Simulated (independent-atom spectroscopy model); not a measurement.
Simulated ion backscattering from a thin film (Rutherford cross sections with L'Ecuyer screening, mean atomic weights, no energy loss or resonances); ideal resolution, and atoms about as light as the ion give no peak. Conditions: 2 MeV ⁴He ions, scattering angle 150°.

Q: Which composition gives this spectrum?

```csv
energy (keV),relative intensity
770,43.8
1231,41.8
1491,100.0
```

In this model the signal per atom, relative to the largest, is 0.110 for the peak at 770, 0.418 for the peak at 1231, 1.00 for the peak at 1491.

A. VP₃O₉
B. VP₂O₇
C. VPO₄
D. V₃P₂O₈

A: C. Assignments: 770 O, 1231 P, 1491 V. Intensity over signal per atom gives O 43.8/0.110 ≈ 400, P 41.8/0.418 ≈ 100, V 100.0/1.00 ≈ 100, in the ratio 4 : 1 : 1.
